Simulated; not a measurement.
InF$_{3}$ in space group R-3c (No. 167; In on 6b, F on 18e) is relaxed with r²SCAN (plane waves, PAW). What lattice parameters of the conventional cell result?

a = 5.300 Å, c = 14.604 Å.

Give the free coordinates with the occupied sites.

In one choice of origin and axes:

```json
[
 {"atom": "In", "site": "6b", "symmetry": "-3.", "x": "0.0000", "y": "0.0000", "z": "0.0000"},
 {"atom": "F", "site": "18e", "symmetry": ".2", "x": "0.3672", "y": "0.3672", "z": "0.2500"}
]
```

Is it a metal or does it have a gap at this level?

A gap of 5.13 eV, indirect.

The first step of the workflow began from a Materials Project structure, measured or hypothetical; the Crystallography Open Database files this formula in space group No. 167, but the cells were not matched. Its standing as an ambient phase is unchecked. Symmetry was held in the r²SCAN relaxation; its stability against distortions is not shown here. Spin–orbit coupling is left out wherever it is not named.

Potentials: the earlier of the program's two PAW sets.
